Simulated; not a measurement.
BiSb2O2 and its competing phases

All numbers below come from DFT PBE, scalar-relativistic, plane waves, PAW. Settings: cutoff 420 eV, Γ-centred meshes spaced at most about 0.3 Å⁻¹, and about 0.25 Å⁻¹ or finer for metals (2π included), Gaussian smearing. No spin polarisation.

Formation energies are uncorrected and refer to the elements' standard structures at the same level (O₂ as a molecule).

These are static total energies at zero pressure. Weakly bound directions are ill-defined at this level, which has no dispersion term (Sb2O3 Pccn). Spin–orbit coupling, which can matter for Bi and Sb, is left out. In BiSb2O2 I4/mmm an odd number of electrons in the primitive cell allows no gap without spin; a larger cell or a magnetic state could open one.

The competitors are the elements and 16 reference phases of this chemical system (from databases or known types, among them Bi13O20, Bi2O3, Bi2O5, Bi3O2, Bi3Sb, Bi3SbO7, Bi4O7, BiO2), relaxed at the same level; other known phases may be missing.

The candidate was reached from: PrAs2Pd2 type (I4/mmm).

Space group I4/mmm (No. 139). a = 4.829 Å, b = 4.829 Å, c = 9.632 Å, α = 90.00°, β = 90.00°, γ = 90.00°
```
atom  site  symmetry       x       y       z
  Sb    4d      -4m2  0.5000  0.0000  0.2500
  Bi    2a     4/mmm  0.0000  0.0000  0.0000
   O    4e       4mm  0.0000  0.0000  0.2629
```

Question: Where does it stand against these competitors?

Answer: Not stable. Its formation energy is -0.231 eV/atom. The lowest competing mixture at this composition is this:

```json
{"phase": "Bi", "space group": "-", "source": "element", "share of atoms": "0.0667", "ΔE_f (eV/atom)": "-0.0015"}
{"phase": "BiSb", "space group": "R3m (No. 160)", "source": "Materials Project", "share of atoms": "0.2667", "ΔE_f (eV/atom)": "-0.008"}
{"phase": "Sb2O3", "space group": "Pccn (No. 56)", "source": "Materials Project", "share of atoms": "0.6667", "ΔE_f (eV/atom)": "-1.283"}
```

The lowest database cell of Bi (-0.0015) lies slightly below the reference, hence the non-zero entry.

The mixture lies at -0.858 eV/atom, and the candidate lies 0.63 eV/atom above it. The candidate matches no cell in the subsets of the Crystallography Open Database and the Materials Project at hand. The margin is far too high for a likely synthesis.
